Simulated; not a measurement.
Relaxed-ion elastic tensor of Sn (simple hexagonal, P6/mmm) in GPa (Voigt order), plane-wave PAW PBEsol; density 7.33 g/cm³, 26.88 Å³ per atom.

```
95.3  65.1   7.7   0.0   0.0   0.0
65.1  95.3   7.7   0.0   0.0   0.0
 7.7   7.7   145   0.0   0.0   0.0
 0.0   0.0   0.0  20.9   0.0   0.0
 0.0   0.0   0.0   0.0  20.9   0.0
 0.0   0.0   0.0   0.0   0.0  15.1
```

Problem. Is the crystal mechanically stable?

Solution. Yes: the smallest eigenvalue of C is 15.1 GPa.

Problem. Work out the Voigt, Reuss and Hill averages.

Solution. K_V = 55.2, K_R = 55.2, K_H = 55.2; G_V = 28.4, G_R = 20.6, G_H = 24.5 GPa.

Problem. Give Young's modulus, Poisson's ratio, Pugh's ratio and the universal anisotropy index.

Solution. E = 9KG/(3K + G) = 64.1 GPa; ν = 0.31; K/G = 2.25 (ductile by the Pugh limit of 1.75); A_U = 5G_V/G_R + K_V/K_R − 6 = 1.88.

Problem. Estimate the sound speeds and the Debye temperature.

Solution. v_l = √((K + 4G/3)/ρ) = 3460 m/s, v_t = √(G/ρ) = 1830 m/s, mean 2040 m/s; Θ = (h/k)(3n/4πV)^(1/3) v_m = 203 K.

Problem. How much does each axis shrink under pressure?

Solution. Linear compressibilities β_i = Σ_j S_ij (j = 1 to 3): x 5.9, y 5.9, z 6.3 per TPa.

The start of the workflow was typed in or built on a structure type; neither database checked (COD, Materials Project) lists it. It is not the phase usual at ambient conditions (space group No. 141). Symmetry was held in the PBEsol relaxation; whether a distortion lowers the energy is not shown. As this level gives no gap, shear constants depend on the k-mesh and smearing (Fermi–Dirac, 0.1 eV here). Spin–orbit coupling is left out wherever it is not named.

Potentials: the earlier of the program's two PAW sets. The files were generated under PBE; for other functionals the program regenerates the frozen cores, and for LDA and PBEsol the local potential too.
